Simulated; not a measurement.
Mo2H2NO2:
```
CELL_PARAMETERS angstrom
      2.98192     0.00000     0.00000
     -1.49096     2.58242     0.00000
      0.00000     0.00000    41.00000
ATOMIC_POSITIONS crystal
  H  0.00000 0.00000 0.41209
  O  0.00000 0.00000 0.43572
  Mo 0.66667 0.33333 0.47096
  N  0.00000 0.00000 0.50000
  Mo 0.33333 0.66667 0.52904
  O  0.00000 0.00000 0.56428
  H  0.00000 0.00000 0.58791
```
The layer is periodic in x and y and isolated along z.

Relaxed with r²SCAN+D4.

Task: Tabulate the total density of states from DFT-r²SCAN+D4 with PAW potentials.

Result: States/eV per cell of 7 atoms, means over 0.25 eV bins, energy of the bin centre from the Fermi level.

```csv
E (eV),total
-7.85,5.42
-7.60,3.82
-7.35,3.66
-7.10,3.21
-6.85,5.70
-6.60,2.65
-6.35,1.96
-6.10,3.53
-5.85,8.92
-5.60,3.92
-5.35,0.07
-5.10,0.00
-4.85,0.25
-4.60,1.21
-4.35,1.40
-4.10,1.76
-3.85,1.01
-3.60,0.72
-3.35,0.59
-3.10,0.90
-2.85,0.44
-2.60,0.93
-2.35,0.92
-2.10,1.53
-1.85,1.73
-1.60,1.26
-1.35,1.70
-1.10,2.52
-0.85,3.09
-0.60,2.29
-0.35,1.86
-0.10,2.05
0.15,3.01
0.40,3.34
0.65,4.58
0.90,6.29
1.15,4.77
1.40,5.61
1.65,6.57
```

Space group P-3m1 (M2XT2 MXene (hcp sites)-type). The layer was typed in or built on a layer type; whether it exists free-standing was not checked. Symmetry was held in the r²SCAN+D4 relaxation; its stability against distortions is not shown here. The workflow began spin-polarised and lost its moments. No Hubbard U is applied. Scalar-relativistic: spin–orbit coupling is off unless named, which matters more the heavier the elements.

Potentials: the later of the program's two PAW sets.
